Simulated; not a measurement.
Input and command of a plane-wave DFT calculation:

```yaml
crystal:
  lattice:
    - [4.3361887556, 0.0, 0.0]
    - [-2.1680943778, 3.7552496179, 0.0]
    - [13.0086425841, -7.5105432977, 20.5731960182]
  atoms:
    - { symbol: Sb, position: [0.9513927799, 0.0486072201, 0.0243034675] }
    - { symbol: Ga, position: [0.1986795879, -0.1986795879, 0.0673264777] }
    - { symbol: Sb, position: [0.940540012, 0.059459988, 0.1963955085] }
    - { symbol: Ga, position: [0.18782682, -0.18782682, 0.2394185187] }
    - { symbol: Sb, position: [0.929687244, 0.070312756, 0.3684875495] }
    - { symbol: Ga, position: [0.176974052, -0.176974052, 0.4115105598] }
    - { symbol: S, position: [0.9217289639, 0.0782710361, 0.5391324966] }
    - { symbol: Hg, position: [0.1849323322, -0.1849323322, 0.574198946] }
    - { symbol: S, position: [0.9325817319, 0.0674182681, 0.7003737889] }
    - { symbol: Hg, position: [0.1957851001, -0.1957851001, 0.7354402383] }
    - { symbol: S, position: [0.9434344998, 0.0565655002, 0.8616150812] }
    - { symbol: Hg, position: [0.206637868, -0.206637868, 0.8966815307] }
basis:
  ecutwfc: 500
kpoints:
  mp_grid: { grid: [9, 9, 2] }
hamiltonian:
  xc: r2scan
scf:
  occupations: { method: gaussian, width: 0.1 }
output:
  forces: true
  stress: true
  eigenvalues: true
  populations: true
  write_density: true
  write_potential: true
  elf: true
  volumetric_format: npy
relax:
  adjacent_minimum: "off"
  f_tol: 0.02
  max_steps: 70
  cell: { fix: [a, b, gamma], stress_tol: 0.15 }
```

```bash
dft run input.yaml --threads 2 --pin off --max-ram 5120MiB --backend cpu --events-out ev --progress --plain --runs-dir out
```

Processor: AMD EPYC 9R45 96-Core Processor (Zen 5), 2 threads, on a host shared with other jobs.

Task: Estimate time, memory and problem size.

Result: About 6.9 min on 2 threads of AMD EPYC 9R45 96-Core Processor (Zen 5) (shared host), peak memory 2.5 GiB. It solves 98 bands at 50 k points (the mesh reduced by symmetry) with about 8481 plane waves (on the last cell), in 52 SCF iterations over 6 ionic steps.
